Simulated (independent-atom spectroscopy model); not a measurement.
## X-ray reflectivity of CaF₂ / Si₃N₄ / InP / Si

Simulated: specular X-ray reflectivity by Parratt recursion with Névot-Croce roughness and Henke factors; no beam divergence or background; θ is the grazing angle of incidence, not 2θ. Photon energy 17479.3 eV; layers from the top.

```
layer  density (g/cm³)  thickness (nm)  roughness of its top (nm)
 CaF₂             3.15            34.7                        0.6
Si₃N₄             2.95            11.9                       0.75
  InP             4.77              28                       0.61
   Si             2.33       substrate                        0.2
```

(θ (°), log₁₀ R): (0.060, 0.00), (0.070, -0.01), (0.080, -0.01), (0.090, -0.01), (0.100, -0.01), (0.110, -0.02), (0.120, -0.17), (0.130, -0.12), (0.140, -0.38), (0.150, -1.30), (0.160, -1.47), (0.170, -1.15), (0.180, -1.29), (0.190, -2.13), (0.200, -2.04), (0.210, -1.82), (0.220, -1.79), (0.230, -2.90), (0.240, -1.87), (0.250, -2.60), (0.260, -2.39), (0.270, -3.14), (0.280, -2.40), (0.290, -2.20), (0.300, -3.73), (0.310, -2.74), (0.320, -3.12), (0.330, -2.84), (0.340, -2.74), (0.350, -4.88), (0.360, -2.75), (0.370, -3.03), (0.380, -3.80), (0.390, -3.24), (0.400, -4.28), (0.410, -3.02), (0.420, -3.22), (0.430, -4.42), (0.440, -3.26), (0.450, -3.82), (0.460, -3.66), (0.470, -3.60), (0.480, -4.74), (0.490, -3.37), (0.500, -3.66), (0.510, -4.72), (0.520, -3.77), (0.530, -4.79), (0.540, -3.82), (0.550, -3.85), (0.560, -5.05), (0.570, -3.76), (0.580, -4.09), (0.590, -4.87), (0.600, -4.16), (0.610, -6.66), (0.620, -4.04), (0.630, -4.04), (0.640, -5.60), (0.650, -4.23)

The reflectivity stays below one half from 0.14° on. Away from its ends the grid shows 20 minima deeper than 0.02 in log₁₀ R, and log₁₀ R is -4.2 at 0.65°. Above the critical angle this step would barely resolve the fastest fringes.
